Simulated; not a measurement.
**Fields on a plane of ZnSiP2 (chalcopyrite)**

```
CELL_PARAMETERS angstrom
     -2.67663     2.67663     5.22239
      2.67663    -2.67663     5.22239
      2.67663     2.67663    -5.22239
ATOMIC_POSITIONS crystal
  Zn 0.75000 0.25000 0.50000
  Zn 0.00000 0.00000 0.00000
  Si 0.25000 0.75000 0.50000
  Si 0.50000 0.50000 0.00000
  P  0.13953 0.12500 0.51453
  P  0.61047 0.62500 0.48547
  P  0.37500 0.86047 0.98547
  P  0.87500 0.38953 0.01453
```

The slice is a (1 0 -1) plane (indices of the conventional cell) through the point (0.875, 0.390, 0.015) (fractional), spanned by u = [101] and v = [121] in vectors of this cell: u (5.35 Å) and v (11.74 Å, at 90° to u). It covers one period; positions are fractions (u, v).

Atoms on it: P at (0.00, 0.00); P at (0.50, 0.50). Other atoms lie within 1 Å of the plane.

Level of theory: PBEsol (plane waves to 420 eV, PAW, scalar-relativistic). k mesh 9×9×9. Near the nuclei the fields are pseudised (PAW); where an atom keeps semicore shells as valence, they peak there. Relaxed ZnSiP2 has the space group of a phase filed in the COD or a table of measured cells, and wasn't matched to it further. ZnSiP2 was relaxed with its symmetry unable to fall.

```
|593000012|
|221000000|
|011032100|
|011254100|
|111122101|
|100000011|
|000000011|
|000122100|
|001583200|
|001633610|
|000129610|
|000013100|
|320000101|
|520001113|
|210011112|
|000111000|
|000110000|
|220000002|
|531000028|
|073000037|
```
Scale: ten equal steps from 0.000 (start of '0') to 0.083 (end of '9'), in the order '0123456789'. Values: density of the highest valence band (whole band, smooth part) in e/Å³. The map has 9 points along u (one character each, u = 0 at the left) and 20 along v (v = 0 in the bottom row). 

```
|521122236|
|311111123|
|111111111|
|111111111|
|211122222|
|321124754|
|321115954|
|211121486|
|211263344|
|222311322|
|222473111|
|111232111|
|111111111|
|111111111|
|222221111|
|366433111|
|287442111|
|127842111|
|533432114|
|042222224|
```
Scale: ten equal steps from 0.000 (start of '0') to 0.051 (end of '9'), in the order '0123456789'. Values: density of the lowest conduction band (whole band as if filled, smooth part) in e/Å³. The map has 9 points along u (one character each, u = 0 at the left) and 20 along v (v = 0 in the bottom row).
